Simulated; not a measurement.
YN (rock salt)

```cif
data_N4Y4
_chemical_formula_sum 'Y4 N4'
_space_group_name_H-M_alt 'Fm-3m'
_space_group_IT_number 225
_space_group_name_Hall '-F 4 2 3'
_cell_length_a 4.85611
_cell_length_b 4.85611
_cell_length_c 4.85611
_cell_angle_alpha 90.000
_cell_angle_beta 90.000
_cell_angle_gamma 90.000
loop_
_atom_site_label
_atom_site_type_symbol
_atom_site_symmetry_multiplicity
_atom_site_Wyckoff_symbol
_atom_site_fract_x
_atom_site_fract_y
_atom_site_fract_z
_atom_site_occupancy
Y1 Y 4 b 0.50000 0.50000 0.50000 1
N1 N 4 a 0.00000 0.00000 0.00000 1
```
(The calculation used a cell of 2 atoms; values per cell refer to that cell.)

The volume is varied about the relaxed value V₀ at fixed cell shape. Symmetry pins the atoms to their sites.

Level of theory: PBEsol (plane waves to 420 eV, PAW, scalar-relativistic). k mesh 12×12×12 (Γ-centred), Fermi-Dirac smearing 0.05 eV. E stands for the smeared free energy. The relaxation of YN began in Pnma and ended in this group. YN is run without spin polarisation. YN was relaxed with its symmetry unable to fall. The zero of ΔE is the relaxed starting cell. The last digit holds for this mesh only.

```tsv
V (Å³/atom)	ΔE (meV/atom)
12.024	264.0
12.597	137.3
13.169	56.6
13.742	13.2
14.314	0.0
14.887	11.4
15.460	42.8
16.032	90.3
16.605	151.0
```

Problem. What is the fitted pressure derivative B₀′?

Solution. 4.2.

Problem. What bulk modulus B₀ follows from a third-order Birch-Murnaghan fit?

Solution. 171 GPa. Check by three points about V = 14.314 Å³/atom, step 1.145: d²E/dV² ≈ (57 − 2·0 + 43) meV / 1.145² = 0.0763 eV/Å⁶, and V·d²E/dV² × 160.2 = 175 GPa.

(A scan under strain: stresses follow from slopes of the energy per volume, elastic moduli from its curvatures.)
